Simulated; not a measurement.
A starting guess for Tc:

```xyz
2
Lattice="2.7400 0.0000 0.0000 -1.3700 2.3729 0.0000 0.0000 0.0000 4.3950" Properties=species:S:1:pos:R:3 pbc="T T T"
Tc     0.0000     1.5819     3.2962
Tc     1.3700     0.7910     1.0987
```

**Question.** What pressure does DFT-PBEsol with PAW potentials find here?

**Answer.** -6.4 GPa.

**Question.** Cell and atoms are relaxed under the start's symmetry. What changes?

**Answer.** The volume shrinks by 2.0 % and the energy changes by -6 meV/atom; space group P6_3/mmc. Structure at the end of this relaxation, on a 14×14×8 k-mesh:
```xyz
2
Lattice="2.7233 0.0000 0.0000 -1.3616 2.3584 0.0000 0.0000 0.0000 4.3594" Properties=species:S:1:pos:R:3 pbc="T T T"
Tc     0.0000     1.5723     3.2695
Tc     1.3616     0.7861     1.0898
```

Symmetry was held in the PBEsol relaxation. No spin polarisation was allowed.

Potentials: the later of the program's two PAW sets.
